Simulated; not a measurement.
**Computed map of one atom of the cell: Mg2Si (antifluorite type, space group Fm-3m)**

Starting cell, Mg₂Si (antifluorite type, space group Fm-3m):

```
Mg2Si
1.0
    0.00000     6.36442     6.36442
    3.18221     0.00000     3.18221
    3.18221     3.18221     0.00000
Si Mg
2 4
Cartesian
  0.00000   0.00000   0.00000
  0.00000   3.18221   3.18221
  1.59111   1.59111   1.59111
  1.59111   4.77332   4.77332
  4.77332   4.77332   4.77332
  4.77332   7.95553   7.95553
```

In this cell atom 5 (Mg, nearest neighbour Si at 2.756 Å; its periodic images, 4.5 Å or more away, move with it) is moved by u·(1.000, 0.000, 0.000) + v·(0.000, 1.000, 0.000); the rest is frozen.

Computed with PBE (plane waves to 420 eV, PAW, scalar-relativistic). k mesh 7×7×7 (Γ-centred), Fermi-Dirac smearing 0.05 eV. The energy includes the smearing's −TS. As the smearing reaches across the gap at some points, energies and forces of such displacements shift with the k mesh and the smearing. Fu and Fv are the components of the force on the atom. Mg2Si was relaxed with its symmetry unable to fall. The PAW data are the program's earlier set. ΔE is measured from the undisplaced structure. Axes are in Å.

ΔE (meV/cell), with u across and v down:

| v \ u | -0.690 | -0.460 | -0.230 | 0.000 | 0.230 | 0.460 | 0.690 |
|---|---|---|---|---|---|---|---|
| -0.690 | 2455 | 1667 | 1222 | 1109 | 1317 | 1851 | 2726 |
| -0.460 | 1678 | 972 | 577 | 470 | 639 | 1091 | 1851 |
| -0.230 | 1237 | 585 | 222 | 115 | 251 | 639 | 1317 |
| 0.000 | 1108 | 472 | 115 | 0 | 115 | 470 | 1109 |
| 0.230 | 1278 | 621 | 244 | 115 | 222 | 577 | 1222 |
| 0.460 | 1754 | 1040 | 621 | 472 | 585 | 972 | 1667 |
| 0.690 | 2555 | 1754 | 1278 | 1108 | 1237 | 1678 | 2455 |

Fu (eV/Å), with u across and v down:

| v \ u | -0.690 | -0.460 | -0.230 | 0.000 | 0.230 | 0.460 | 0.690 |
|---|---|---|---|---|---|---|---|
| -0.690 | 4.19 | 2.67 | 1.20 | -0.21 | -1.61 | -3.05 | -4.56 |
| -0.460 | 3.80 | 2.37 | 1.08 | -0.14 | -1.34 | -2.61 | -4.04 |
| -0.230 | 3.54 | 2.17 | 1.01 | -0.06 | -1.13 | -2.28 | -3.67 |
| 0.000 | 3.46 | 2.12 | 1.01 | 0.00 | -1.00 | -2.12 | -3.50 |
| 0.230 | 3.54 | 2.21 | 1.08 | 0.05 | -0.99 | -2.13 | -3.53 |
| 0.460 | 3.80 | 2.44 | 1.22 | 0.08 | -1.07 | -2.32 | -3.76 |
| 0.690 | 4.20 | 2.76 | 1.39 | 0.09 | -1.22 | -2.63 | -4.15 |

Key numbers:

```
Property                                                                                                           Value
-----------------------------------------------------------------------------  -----------------------------------------
Principal force constants in the plane (five-point differences of the forces)                          4.1 and 4.5 eV/Å²
Centre of the map                                                                                              a minimum
Lowest place on the grid                                                           u = 0.000 Å, v = 0.000 Å (0 meV/cell)
Highest place on the grid                                                      u = 0.690 Å, v = -0.690 Å (2726 meV/cell)
```

The 49 points together took around 30 core-minutes (rough).

(A displaced cell: forces are minus the slopes of the energy, force constants its curvatures, and phonons follow from these.)
